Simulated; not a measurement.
**Relaxing NiC2**

Theory: DFT PBE, scalar-relativistic, plane waves, PAW. (420 eV cutoff, 16×16×16 k-mesh, Gaussian smearing of 0.10 eV, no spin polarisation)

What was changed in Si2Ni: Si → C on all its sites, cell and atoms relaxed.

Command:

```bash
dft run input.yaml --threads 1 --pin off --max-ram 2560MiB --backend cpu --events-out ev --progress --plain --runs-dir out
```

Input:

```yaml
crystal:
  lattice:
    - [0.0, 2.3196153176, 2.3196153176]
    - [2.3196153176, 0.0, 2.3196153176]
    - [2.3196153176, 2.3196153176, 0.0]
  atoms:
    - { symbol: C, position: [0.25, 0.25, 0.25] }
    - { symbol: C, position: [0.75, 0.75, 0.75] }
    - { symbol: Ni, position: [0.0, 0.0, 0.0] }
basis:
  ecutwfc: 420
kpoints:
  mp_grid: { grid: [16, 16, 16] }
hamiltonian:
  xc: pbe
scf:
  occupations: { method: gaussian, width: 0.1 }
output:
  forces: true
  stress: true
  eigenvalues: true
relax:
  adjacent_minimum: "off"
  f_tol: 0.01
  max_steps: 60
  cell: { stress_tol: 0.1 }
```

F is the free energy. Steps run on the plane waves of an earlier cell, but the last one, and at times one on the way, on a freshly chosen basis, so a repeated geometry can differ a little in energy.

Steps:

```tsv
step	F − F(1) (eV)	largest force component (eV/Å)	V (Å³/atom)	P (GPa)
1	0.0000	0.000	8.321	-0.27
2	-0.0001	0.000	8.316	-0.15
3	-0.0001	0.000	8.311	0.01
4	0.0000	0.000	8.311	0.00
```

Relaxed structure:

```yaml
crystal:
  lattice:
    - [0.00000, 2.31874, 2.31874]
    - [2.31874, 0.00000, 2.31874]
    - [2.31874, 2.31874, 0.00000]
  atoms:
    - { symbol: C, position: [0.25000, 0.25000, 0.25000] }
    - { symbol: C, position: [0.75000, 0.75000, 0.75000] }
    - { symbol: Ni, position: [0.00000, 0.00000, 0.00000] }
```

It takes space group Fm-3m (No. 225, cubic). The conventional cell has a = 4.637 Å, b = 4.637 Å, c = 4.637 Å, α = 90.00°, β = 90.00°, γ = 90.00°. C (site symmetry -43m) is surrounded by 4 Ni at 2.01 Å. Ni (site symmetry m-3m) has 8 C at 2.01 Å as nearest neighbours.

The run converged. Time: 10 s on 1 thread of Intel(R) Xeon(R) Platinum 8488C (Sapphire Rapids) (shared host), peak memory 0.43 GiB.